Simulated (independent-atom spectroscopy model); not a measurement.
Angle-resolved photoemission from 9.4 nm LiF on Si

Simulated: angle-resolved photoelectron peak ratio of a uniform film on a substrate, with effective attenuation lengths from TPP-2M inelastic mean free paths (nominal band gaps) corrected for elastic scattering by the single-scattering albedo, Dirac-Hartree-Slater cross sections, magic-angle geometry in the dipole approximation. Angles are from the surface normal. Film LiF (2.53 g/cm³) on Si (2.33 g/cm³), photon energy 1253.6 eV, peaks F 1s (film) and Si 2s (substrate).

Attenuation lengths: 2.24 nm for the film peak in the film, 3.92 nm for the substrate peak in the film and 2.33 nm in the substrate.

The ratio is R = R∞·[1 − exp(−d/(L_f cos θ))]/exp(−d/(L_s cos θ)), with L_f and L_s the first two lengths and R∞ = 5.608 the ratio of the bulk signals, which holds the third.

```tsv
emission angle (°)	film/substrate ratio
0	60.8
10	63.1
20	71.1
30	88.7
40	128
45	166
50	233
```
